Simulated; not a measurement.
The relaxed structure here is a generated cell of NiSb: the first start was made by placing the elements on the sites of a structure type, and the end was not matched to a known phase here, so it may be hypothetical.

One stationary structure of NiSb. Space group P6/mmm (No. 191), AFLOW prototype AB_hP6_191_f_ad (B35, as in CoSn). The numbers are results of PBE (plane waves to 420 eV, PAW, scalar-relativistic), not measurements.

```cif
data_Ni3Sb3
_chemical_formula_sum 'Ni3 Sb3'
_space_group_name_H-M_alt 'P 1'
_space_group_IT_number 1
_cell_length_a 5.48932
_cell_length_b 5.48932
_cell_length_c 4.16237
_cell_angle_alpha 90.000
_cell_angle_beta 90.000
_cell_angle_gamma 120.000
loop_
_space_group_symop_operation_xyz
  'x, y, z'
loop_
_atom_site_label
_atom_site_type_symbol
_atom_site_fract_x
_atom_site_fract_y
_atom_site_fract_z
_atom_site_occupancy
Ni1 Ni 0.50000 0.00000 0.00000 1
Ni2 Ni 0.50000 0.50000 0.00000 1
Ni3 Ni 0.00000 0.50000 0.00000 1
Sb1 Sb 0.00000 0.00000 0.00000 1
Sb2 Sb 0.33333 0.66667 0.50000 1
Sb3 Sb 0.66667 0.33333 0.50000 1
```

Predict the magnetic moment from PBE.

Zero (the starting moments vanished).

No spin polarisation in the result: the starting moments vanished. The relaxed primitive cell holds an odd number of electrons. A magnetic state may lie lower.

The run could not lose the symmetry of its start: the end is stationary, and may be a saddle point rather than a minimum.

All atoms sit on sites fixed by symmetry, so only the cell could relax.
